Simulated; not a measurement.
A comparison from first-principles data. At an interface, nitrogen moves towards the element that binds it most strongly. Formation energy per nitrogen atom ranks the binary nitrides, and the reference for it cancels in every difference.

The yardstick is β-Si3N4. Reaction per N atom: the row's nitride plus the reference's other element gives the reference nitride plus the row's element.

Methods, by column (unnamed code with an older set of its potentials): ΔH_f: r²SCAN, 0 K, against the elements in the same set-up, no fitted corrections; the partner's electronegativity: pymatgen's element table.

Whether these are the forms stable at ambient conditions was not checked: Ta3N5 (Cmcm, oS32). No claim is made that these are known or stable phases: Ta2N (P-31m, hP9); TaN (P-62m, hP6). Spin–orbit coupling is left out unless named. No other phase of the formula is at hand at the same level beside Ta3N5 (Cmcm, oS32), Ta2N (P-31m, hP9), TaN (P-62m, hP6). ΔH_f counts from the lowest computed solid of each element, oxygen or nitrogen as a molecular crystal: Al (Fm-3m), Ga (Cmce), N (Pa-3), Si (Fd-3m), Ta (Im-3m), Ti (P6/mmm), Y (P6_3/mmc).

The figures follow from the printed values by these rules: energy per N = ΔH_f × atoms per N; reaction energy = reference − row (positive: the row is not reduced).

```tsv
crystal	ΔH_f (eV/atom)	atoms per N	electronegativity of the partner (Pauling)	energy per N (eV)	reaction energy (eV)
GaN (wurtzite)	−0.644	2.000	1.81	[?]	[?]
YN (rock salt)	−1.970	2.000	1.22	−3.940	1.72
Ta2N (P-31m, hP9)	−1.031	3.000	1.50	−3.093	0.87
Ta3N5 (Cmcm, oS32)	−1.270	1.600	1.50	−2.032	−0.19
TiN (rock salt)	−1.930	2.000	1.54	−3.860	1.64
TaN (P-62m, hP6)	−1.354	2.000	1.50	[?]	[?]
β-Si3N4, reference	−1.271	1.750	1.90	−2.224	0.00
AlN (wurtzite)	−1.622	2.000	1.61	−3.244	1.02
```

### Question
Complete the blanks.

### Answer

- TaN (P-62m, hP6): energy per N: −1.354 × 2.000 = −2.708 eV; reaction energy: (−2.224) − (−2.708) = 0.48 eV.
- GaN: energy per N: −0.644 × 2.000 = −1.288 eV; reaction energy: (−2.224) − (−1.288) = −0.94 eV.

In order of reaction energy, most stable first: YN (1.72 ± 0.084) ≈ TiN (1.64 ± 0.084), AlN (1.02 ± 0.084), Ta2N (P-31m, hP9) (0.87 ± 0.12), TaN (P-62m, hP6) (0.48 ± 0.084), β-Si3N4 (0.00 ± 0.074), Ta3N5 (Cmcm, oS32) (−0.19 ± 0.069), GaN (−0.94 ± 0.084). The ± follows from allowances picked for this note (ΔH_f 0.04 eV/atom, 0.025 eV on the figure itself), carried to first order and added in quadrature, each row's own inputs moving alone; ≈ joins neighbours closer than their two ± added in quadrature. At the edge of that rule, so that a last digit could turn the call: AlN and Ta2N (P-31m, hP9). 5 of the 7 others clearly beat the reference on this figure.

Not reduced by the reference's element: YN, Ta2N (P-31m, hP9), TiN, TaN (P-62m, hP6), AlN (the elements of such rows can in turn scavenge nitrogen from β-Si3N4). Reduced: GaN, Ta3N5 (Cmcm, oS32).

Lower nitrides of the row's element, ternary and intermetallic products and entropy are ignored and can undo a positive result. Uncorrected formation energies carry the functional's error for the molecule, which cancels in the reaction energy. Phases over 50 meV/atom above the lowest one at hand were not drawn (by r²SCAN where it compared them, else by the largest value; a layered or molecular lowest phase counts only with a dispersion term); other phases could lie lower still. Rows were sampled with a lean to familiar crystals, related or not, whatever their agreement with measurement; tables with many equal figures were not kept. Limits of the draw: ΔH_f under −0.1 eV/atom; for ΔH_f, runs without a dispersion term and no Mn. Titanium's reference is the ω phase (P6/mmm), the lowest cell computed here, not the hcp form usual at ambient conditions. As a rule kept out of such tables: 4f compounds, open-shell compounds run without a Hubbard term, cells found unstable in the tests at hand, cells close to a higher symmetry, and runs set to a pressure or over 12 % in volume from the crystal's fullest run.
